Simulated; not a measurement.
ScP4Si2:
```xyz
7
Lattice="3.5858 0.0000 0.0000 -1.7929 3.1054 0.0000 0.0000 0.0000 45.0000" Properties=species:S:1:pos:R:3 pbc="T T F"
P      0.0000     2.0702    17.7104
Si     1.7929     1.0351    18.6988
P      1.7929     1.0351    20.9222
Sc     0.0000     0.0000    22.5000
P      0.0000     2.0702    24.0778
Si     0.0000     2.0702    26.3012
P      1.7929     1.0351    27.2896
```
Free-standing layer in the xy plane with vacuum along z and no interaction between images.

Relaxed with PBE.

### Question
All from the unnamed program at the PBE level (PAW), unless another level is named. Give the electronic character.

### Answer
metallic.

### Question
Predict the work function.

### Answer
5.58 eV.

Space group P-3m1 (MA2Z4 (octahedral core, outer Z over the far inner Z)-type). The layer was typed in or built on a layer type; whether it exists free-standing was not checked. Symmetry was held in the PBE relaxation; its stability against distortions is not shown here. The workflow began spin-polarised and lost its moments. The cell computed holds one Sc atom, so antiferromagnetic order between Sc atoms was not tried.

Potentials: the later of the program's two PAW sets.
